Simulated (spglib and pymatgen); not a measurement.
## PbClF in P4/nmm

Space group P4/nmm, origin choice 1 (No. 129); a = b = 4.1092 Å, c = 7.2390 Å, α = β = γ = 90.00°

```tsv
atom	site	symmetry	x	y	z
Pb	2c	4mm	0.5000	0.0000	0.2051
Cl	2c	4mm	0.0000	0.5000	0.3511
F	2a	-4m2	0.0000	0.0000	0.0000
```

Q: Expand the sites to the full conventional cell.

A: 6 atoms, in fractional coordinates:

```
atom       x       y       z
----  ------  ------  ------
Pb    0.0000  0.5000  0.7949
Pb    0.5000  0.0000  0.2051
Cl    0.0000  0.5000  0.3511
Cl    0.5000  0.0000  0.6489
F     0.0000  0.0000  0.0000
F     0.5000  0.5000  0.0000
```

Structure: Materials Project mp-22964, relaxed with DFT. Worked out with spglib and pymatgen to 0.01 Å.
